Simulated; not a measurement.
**How settings move the G0W0 gap of NaLiCl2 (ordering on rocksalt)**

NaLiCl2 as one 4-atom ordering (R-3m) on the rocksalt lattice, relaxed with r2SCAN; one-shot G0W0 without spin-orbit coupling. No spin polarisation. The prototype was imposed, so other structures may be more stable.

Space group R-3m:H (No. 166). a = 3.783 Å, b = 3.783 Å, c = 18.743 Å, α = 90.00°, β = 90.00°, γ = 120.00°
```
atom  site  symmetry       x       y       z
  Li    3a       -3m  0.0000  0.0000  0.0000
  Na    3b       -3m  0.3333  0.6667  0.1667
  Cl    6c        3m  0.0000  0.0000  0.2567
```

Gaps are read over the mesh points alone. G0W0 values are finite-basis, finite-mesh values.
```json
{"start": "PBE", "potentials": "PAW", "frequency model": "contour deformation", "mesh": "4×4×4", "empty bands": "125", "screening cutoff (eV)": "80", "Kohn-Sham gap (eV)": "5.60", "G0W0 gap (eV)": "8.03", "rough cost": "70 core-seconds"}
{"start": "PBE", "potentials": "PAW", "frequency model": "contour deformation", "mesh": "4×4×4", "empty bands": "291", "screening cutoff (eV)": "140", "Kohn-Sham gap (eV)": "5.60", "G0W0 gap (eV)": "8.21", "rough cost": "4 core-minutes"}
{"start": "PBE", "potentials": "PAW", "frequency model": "contour deformation", "mesh": "4×4×4", "empty bands": "535", "screening cutoff (eV)": "210", "Kohn-Sham gap (eV)": "5.60", "G0W0 gap (eV)": "8.30", "rough cost": "17 core-minutes"}
{"start": "HSE06", "potentials": "PAW", "frequency model": "contour deformation", "mesh": "4×4×4", "empty bands": "291", "screening cutoff (eV)": "140", "Kohn-Sham gap (eV)": "6.98", "G0W0 gap (eV)": "8.85", "rough cost": "9 core-minutes"}
{"start": "LDA", "potentials": "PAW", "frequency model": "contour deformation", "mesh": "4×4×4", "empty bands": "291", "screening cutoff (eV)": "140", "Kohn-Sham gap (eV)": "5.21", "G0W0 gap (eV)": "8.03", "rough cost": "4 core-minutes"}
{"start": "r2SCAN", "potentials": "PAW", "frequency model": "contour deformation", "mesh": "4×4×4", "empty bands": "291", "screening cutoff (eV)": "140", "Kohn-Sham gap (eV)": "6.43", "G0W0 gap (eV)": "8.66", "rough cost": "6 core-minutes"}
{"start": "PBE", "potentials": "PAW", "frequency model": "Godby-Needs pole", "mesh": "4×4×4", "empty bands": "291", "screening cutoff (eV)": "140", "Kohn-Sham gap (eV)": "5.60", "G0W0 gap (eV)": "8.19", "rough cost": "6 core-minutes"}
{"start": "PBE", "potentials": "PAW", "frequency model": "contour deformation", "mesh": "6×6×6", "empty bands": "125", "screening cutoff (eV)": "80", "Kohn-Sham gap (eV)": "5.60", "G0W0 gap (eV)": "8.03", "rough cost": "11 core-minutes"}
{"start": "PBE", "potentials": "norm-conserving", "frequency model": "contour deformation", "mesh": "4×4×4", "empty bands": "291", "screening cutoff (eV)": "140", "Kohn-Sham gap (eV)": "5.60", "G0W0 gap (eV)": "8.21", "rough cost": "12 core-minutes"}
```

The quasiparticle gap on this mesh is 8.30 eV (direct at Γ), against 5.60 eV from PBE: +2.70 eV. Renormalisation factors Z lie between 0.79 and 0.85.

Raising bands and cutoff together moves the gap by +0.18 eV (80 to 140 eV), then +0.09 eV (140 to 210 eV); the last step is still large, so the basis limit isn't reached. Starting from HSE06 (6.98 eV against PBE's 5.60 eV) gives 8.85 eV, +0.64 eV from G0W0@PBE at the same screening cutoff. Starting from LDA (5.21 eV against PBE's 5.60 eV) gives 8.03 eV, -0.18 eV from G0W0@PBE at the same screening cutoff. Starting from r2SCAN (6.43 eV against PBE's 5.60 eV) gives 8.66 eV, +0.45 eV from G0W0@PBE at the same screening cutoff. The Godby-Needs plasmon pole differs from contour deformation by -0.02 eV. A 6×6×6 mesh in place of 4×4×4 changes the opening over PBE by -0.01 eV (the gap on the mesh by 0.00 eV). Norm-conserving potentials (wave cutoff 1197 eV against 420 eV) shift the quasiparticle gap by 0.00 eV and the PBE gap by 0.00 eV. r2SCAN runs take a wave cutoff of 500 eV.

Hardware used for the timed runs behind this: 2 threads of Arm Neoverse V2. The hosts were shared with other jobs. The program was a development build.
